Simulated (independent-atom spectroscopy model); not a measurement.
## X-ray reflectivity of ZrO₂ / GaAs

Model calculation of the specular X-ray reflectivity by Parratt recursion with Névot-Croce roughness and Henke factors; no beam divergence or background; θ is the grazing angle of incidence, not 2θ. Photon energy 10000 eV; layers from the top.

| layer | density (g/cm³) | thickness (nm) | roughness of its top (nm) |
| --- | --- | --- | --- |
| ZrO₂ | 5.05 | 3.67 | 0.15 |
| GaAs | 5.32 | substrate | 0.65 |

```csv
θ (°),log₁₀ R
0.1,-0.01
0.15,-0.02
0.2,-0.03
0.25,-0.39
0.3,-1.13
0.35,-1.52
0.4,-1.82
0.45,-2.06
0.5,-2.27
0.55,-2.46
0.6,-2.63
0.65,-2.79
0.7,-2.94
0.75,-3.08
0.8,-3.21
0.85,-3.33
0.9,-3.44
0.95,-3.54
1,-3.64
1.05,-3.73
1.1,-3.81
1.15,-3.89
1.2,-3.96
1.25,-4.04
1.3,-4.10
1.35,-4.17
1.4,-4.24
1.45,-4.30
1.5,-4.37
1.55,-4.43
1.6,-4.49
1.65,-4.56
1.7,-4.62
1.75,-4.67
1.8,-4.73
1.85,-4.79
1.9,-4.84
1.95,-4.89
2,-4.94
2.05,-4.99
2.1,-5.04
2.15,-5.08
2.2,-5.13
2.25,-5.17
2.3,-5.22
2.35,-5.26
2.4,-5.31
2.45,-5.35
2.5,-5.39
2.55,-5.44
```

The reflectivity stays below one half from 0.25° on. Away from its ends the grid shows no minima deeper than 0.02 in log₁₀ R, and log₁₀ R is -5.4 at 2.55°.
